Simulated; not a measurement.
A starting guess for Ba:

```yaml
crystal:
  lattice:
    - [-2.51000, 2.51000, 2.51000]
    - [2.51000, -2.51000, 2.51000]
    - [2.51000, 2.51000, -2.51000]
  atoms:
    - { symbol: Ba, position: [0.00000, 0.00000, 0.00000] }
```

What pressure does DFT-r²SCAN+D4 with PAW potentials find here?

0.2 GPa.

Cell and atoms are relaxed under the start's symmetry. What changes?

The volume grows by 1.9 % and the energy changes by -1 meV/atom; space group Im-3m. Structure at the end of this first relaxation, on a coarse k-mesh:
```yaml
crystal:
  lattice:
    - [-2.52543, 2.52543, 2.52543]
    - [2.52543, -2.52543, 2.52543]
    - [2.52543, 2.52543, -2.52543]
  atoms:
    - { symbol: Ba, position: [0.00000, 0.00000, 0.00000] }
```

Symmetry was held in the r²SCAN+D4 relaxation. The pairwise dispersion correction was not fitted to metals. Spin–orbit coupling is left out wherever it is not named.

Potentials: the later of the program's two PAW sets.
